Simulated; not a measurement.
Data:

PbS:
```
PbS
1.0
    4.98869     0.00000     0.00000
    0.00000     4.98869     0.00000
    0.00000     0.00000     3.89897
Pb S
2 2
Cartesian
  2.49434   0.00000   1.28878
  0.00000   2.49434   2.61019
  0.00000   0.00000   0.00000
  2.49434   2.49434   0.00000
```

This is the LDA-relaxed structure. Cartesian axes are those of the cell as given.

All from DFT-LDA with PAW potentials, unless another level is named. Predict the bulk modulus (Birch–Murnaghan fit).

33.9 GPa.

Give the highest zone-centre frequency (without LO–TO term).

167 cm⁻¹.

Next, the elastic constants (relaxed ions, GPa)?

C11 = 37.1, C12 = 91.1, C13 = 21.0, C33 = 40.2, C44 = 4.6, C66 = 40.9.

Space group P4/nmm. The start of the workflow was typed in or built on a structure type; neither database checked (COD, Materials Project) lists it. It is not the phase usual at ambient conditions (space group No. 225). The cell was relaxed with LDA under the symmetry of its start. At this level the phase is mechanically unstable. The volume moved by -25 % from the start of the relaxation. A crystal of weakly bound layers computed without a dispersion correction: the cell and the soft elastic constants depend strongly on that. Scalar-relativistic: spin–orbit coupling is off unless named, which matters more the heavier the elements.

Potentials: the earlier of the program's two PAW sets. The files were generated under PBE; for other functionals the program regenerates the frozen cores, and for LDA and PBEsol the local potential too.
